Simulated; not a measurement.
ThCl₂ (MoSi2-type structure)

Computed with an electronic-structure code (plane waves, PAW, 420 eV cutoff): PBEsol, scalar-relativistic, no spin polarisation, Γ-centred 12×12×12 mesh, 0.05 eV Gaussian smearing. The datasets are the program's generated set soft_2.

```xyz
3
Lattice="-1.7443 1.7443 5.7867 1.7443 -1.7443 5.7867 1.7443 1.7443 -5.7867" Properties=species:S:1:pos:R:3 pbc="T T T"
Th    0.0000    0.0000    0.0000
Cl    0.0000    0.0000    4.1921
Cl    0.0000    0.0000    7.3813
```

The cell came from substitution into a structure type; whether the compound takes it is for experiment to say.

The run above is the reference. The same cell was run again with other input settings; several of them aren't fit for production, so the rows show the settings' effect and aren't properties of the material.

```tsv
keys changed	outcome	ΔE (meV/atom)	P (GPa)	gap on the mesh (eV)	cell moment (μB)	largest force component (eV/Å)	SCF iterations	rough core-seconds	new warnings
none (reference)	converged	0.0	0.0	metal	–	0.000	–	–	–
kpoints.mp_grid.grid: [12, 12, 12] → [10, 10, 10]	converged	-1.3	-0.1	metal	–	0.027	7	10	–
scf.occupations.width: 0.05 → null; scf.occupations.method: "gaussian" → "tetrahedron_uncorrected"; basis.ecutwfc: 420 → "33.1 Ry"	converged	6.4	0.0	metal	–	0.011	7	15	band table not solved further
scf.n_extra_bands: 4; scf.initial_density.chi_scale: 0.1; scf.algorithm: "direct_min"	converged	0.0	0.0	metal	–	0.000	9	60	–
accuracy: "medium"	converged	0.0	0.0	metal	–	0.000	7	9	–
```

ΔE is the energy with the smearing extrapolated to zero. It is left out where the change alters the Hamiltonian or the spin treatment. The varied runs start from atomic densities (corrected by the program's trained start where that serves), with the default search for lower states unless a row changes it.

What happens with these changes: kpoints.mp_grid.shift: [0.5, 0.5, 0.5]?

outcome converged, ΔE (meV/atom) 0.0, P (GPa) 0.0, gap on the mesh (eV) metal, largest force component (eV/Å) 0.004, SCF iterations 7, rough core-seconds 9.

What happens with these changes: basis.xc_grid: 3; hamiltonian.xc: "pbesol" → "pbe"?

outcome converged, P (GPa) 4.0, gap on the mesh (eV) metal, largest force component (eV/Å) 0.243, SCF iterations 7, rough core-seconds 16.

1 further run (cut off, refused for memory, with changed atoms or starts, or in doubt) is left out.

Of the reference: Spin–orbit coupling, which matters for such heavy elements, is left out. The structure is layered, and this functional has no dispersion term, so the layers' spacing is poorly fixed, often too long, and so is what hangs on it. Compounds of this kind are often insulators, so the metal found may come from the functional, which lacks a U or exact exchange, or from the structure.

Hardware used for the timed runs behind this: 4 threads of Arm Neoverse V2. The hosts were shared, and the program was a development build.
